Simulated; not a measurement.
ReSiB:
```yaml
crystal:
  lattice:
    - [1.52708, -6.93149, 0.00000]
    - [1.52708, 6.93149, 0.00000]
    - [0.00000, 0.00000, 3.12052]
  atoms:
    - { symbol: Si, position: [0.70182, 0.29818, 0.25000] }
    - { symbol: Si, position: [0.29818, 0.70182, 0.75000] }
    - { symbol: B, position: [0.47944, 0.52056, 0.75000] }
    - { symbol: B, position: [0.52056, 0.47944, 0.25000] }
    - { symbol: Re, position: [0.11620, 0.88380, 0.75000] }
    - { symbol: Re, position: [0.88380, 0.11620, 0.25000] }
```

Relaxed with r²SCAN.

Task: Map the electron localisation function on the plane through (0.702, 0.298, 0.250) spanned by u = [1, 1, 0] and v = [1, -1, 0] in lattice vectors, from plane-wave PAW r²SCAN.

Result: x is the fraction of u, y of v (the angle between them is 90°; rows are the nearest grid lines); atoms in the plane: Si at (0.00, 0.00), Si at (0.50, 0.50), B at (0.00, 0.82), B at (0.50, 0.32), Re at (0.00, 0.18), Re at (0.50, 0.68).
```
y \ x   0.000  0.0625  0.188  0.250  0.375  0.438  0.562  0.625  0.750  0.812  0.938   1.00
------  -----  ------  -----  -----  -----  -----  -----  -----  -----  -----  -----  -----
1.00    0.578   0.402  0.315  0.455  0.410  0.297  0.297  0.410  0.455  0.315  0.402  0.578
0.925   0.402   0.421  0.488  0.489  0.425  0.391  0.391  0.425  0.489  0.488  0.421  0.402
0.850   0.159   0.223  0.552  0.575  0.387  0.300  0.300  0.387  0.575  0.552  0.223  0.159
0.775   0.411   0.450  0.567  0.513  0.251  0.172  0.172  0.251  0.513  0.567  0.450  0.411
0.700   0.287   0.235  0.218  0.466  0.714  0.618  0.618  0.714  0.466  0.218  0.235  0.287
0.625   0.394   0.372  0.239  0.203  0.336  0.428  0.428  0.336  0.203  0.239  0.372  0.394
0.550   0.086   0.110  0.344  0.497  0.634  0.646  0.646  0.634  0.497  0.344  0.110  0.086
0.450   0.364   0.397  0.569  0.620  0.479  0.351  0.351  0.479  0.620  0.569  0.397  0.364
0.375   0.368   0.380  0.468  0.520  0.550  0.525  0.525  0.550  0.520  0.468  0.380  0.368
0.300   0.159   0.200  0.463  0.527  0.218  0.059  0.059  0.218  0.527  0.463  0.200  0.159
0.225   0.695   0.684  0.461  0.256  0.193  0.251  0.251  0.193  0.256  0.461  0.684  0.695
0.150   0.713   0.713  0.543  0.326  0.256  0.374  0.374  0.256  0.326  0.543  0.713  0.713
0.0750  0.712   0.702  0.595  0.489  0.240  0.164  0.164  0.240  0.489  0.595  0.702  0.712
0.000   0.578   0.402  0.315  0.455  0.410  0.297  0.297  0.410  0.455  0.315  0.402  0.578
```

The density is the valence pseudo-density with augmentation charge, so density and ELF within about 1 Å of a nucleus are not all-electron values.

Space group Cmcm. The start of the workflow was typed in or built on a structure type; neither database checked (COD, Materials Project) lists it. Whether it is the stable phase at ambient conditions was not checked. The r²SCAN relaxation kept the symmetry of its start; its stability against distortions is not shown here. No spin polarisation was allowed. Spin–orbit coupling is left out wherever it is not named.

Potentials: the earlier of the program's two PAW sets. The files were generated under PBE; for other functionals the program regenerates the frozen cores, and for LDA and PBEsol the local potential too.
